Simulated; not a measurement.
Na₃SbSe₄ (I-43m), relaxed with HSE06 (plane waves, PAW): a = b = c = 7.5245 Å, α = β = γ = 90.00°.

- gap (eV): 2.08

Q: The same phase is relaxed and computed with LDA in the same code. What are the cell and these values now?

A: a = 7.2708 Å, b = 7.2708 Å, c = 7.2708 Å, α = 90.00°, β = 90.00°, γ = 90.00°.

* **gap (eV)**: 0.76

Standing as an ambient phase not checked: Na3SbSe4, I-43m (Na on 6b, Sb on 2a, Se on 8c). All cells were relaxed under the symmetry of their starts (and spin orders); stability against distortions was not tested throughout. Scalar-relativistic: spin–orbit coupling is off unless named, which matters more the heavier the elements.

Potentials: the later of the program's two PAW sets.

The program is a plane-wave DFT code.
